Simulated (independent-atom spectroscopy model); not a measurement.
Model calculation of the angle-resolved photoelectron peak ratio of a uniform film on a substrate, with effective attenuation lengths from TPP-2M inelastic mean free paths (nominal band gaps) corrected for elastic scattering by the single-scattering albedo, Dirac-Hartree-Slater cross sections, magic-angle geometry in the dipole approximation. Angles are from the surface normal. Film Pt (20.39 g/cm³) on GaN (6.15 g/cm³), photon energy 1486.7 eV, peaks Pt 4d5/2 (film) and Ga 2p3/2 (substrate).

Attenuation lengths: 1.03 nm for the film peak in the film, 0.502 nm for the substrate peak in the film and 0.707 nm in the substrate.

Q: The model is R = R∞·[1 − exp(−d/(L_f cos θ))]/exp(−d/(L_s cos θ)), with L_f and L_s the lengths of the film and substrate peaks in the film, and R∞ = 1.104 the ratio of the two bulk signals. How thick is the film?

```tsv
emission angle (°)	film/substrate ratio
0	0.667
10	0.683
20	0.735
30	0.839
40	1.03
45	1.19
50	1.41
55	1.76
```

A: d = 0.36 nm. At normal emission 1 − exp(−d/L_f) = 0.295 and exp(−d/L_s) = 0.488, which gives R ≈ 0.667.
